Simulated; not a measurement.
**Energy landscape near a Sr₂SO structure**

These are results of an electronic-structure code, DFT PBE, scalar-relativistic, plane waves, PAW, not measurements.

Cutoff 420 eV; k points 8×8×6 on the computed 4-atom cell (Γ-centred); Gaussian smearing, width 0.02 eV; no spin polarisation.

Reference cell:

```
Sr S O
1.0
     4.04324    0.00000    0.00000
     0.00000    4.04324    0.00000
     0.00000    0.00000    5.71800
Sr S O
2 1 1
Cartesian
  0.0000 0.0000 0.0000
  2.0216 2.0216 2.8590
  0.0000 0.0000 2.8590
  2.0216 2.0216 0.0000
```

Each variant moves atoms of this cell by the vectors given, if any (Å), and then applies a symmetric strain (tensor components, Cartesian axes). The reference cell isn't relaxed at this level. Energies are per atom at zero smearing, counted from the lowest variant. Pressure is positive in compression.

1. strain (xx yy zz yz xz xy, %) -6.34 -6.34 2.66 0.00 0.00 0.00
2. strain (xx yy zz yz xz xy, %) -3.31 -3.31 -0.31 0.00 0.00 0.00
3. strain (xx yy zz yz xz xy, %) 0.90 3.56 4.25 0.00 0.00 -1.18; moves: Sr1 (-0.044, -0.013, 0.000); Sr2 (-0.008, -0.046, 0.000); S3 (0.075, -0.003, 0.000); O4 (-0.023, 0.062, 0.000)
4. no strain; moves: Sr2 (0.093, 0.108, -0.047)
5. strain (xx yy zz yz xz xy, %) -4.25 -4.25 4.75 0.00 0.00 0.00; moves: Sr1 (0.000, 0.000, 0.079); Sr2 (0.000, 0.000, -0.050); S3 (0.000, 0.000, -0.138); O4 (0.000, 0.000, 0.110)
6. no strain; moves: S3 (-0.106, 0.104, -0.020)
7. strain (xx yy zz yz xz xy, %) -1.74 -1.74 -7.74 0.00 0.00 0.00
8. strain (xx yy zz yz xz xy, %) -3.54 -3.54 -2.04 0.00 0.00 0.00

Task: Order the variants by energy, lowest first.

Result: 6 (0.0 meV/atom), 4 (1.9 meV/atom), 2 (8.8 meV/atom), 8 (21.1 meV/atom), 3 (25.8 meV/atom), 5 (53.6 meV/atom), 7 (74.0 meV/atom), 1 (83.2 meV/atom).

Task: Order them by pressure, highest first.

Result: 7 (9.16 GPa), 1 (8.74 GPa), 8 (6.32 GPa), 2 (4.62 GPa), 5 (4.15 GPa), 4 (0.11 GPa), 6 (0.06 GPa), 3 (-4.09 GPa).

Time and hardware: 8 timed runs behind this (PBE single point; inputs of 4 atoms) took 11 to 66 s of wall time each (median 16 s), on one thread (processor not recorded). Launch command: `dft run input.yaml --threads 1 --pin off --max-ram 1331MiB --backend cpu --events-out ev --progress --plain --runs-dir out`. The program was a development build.
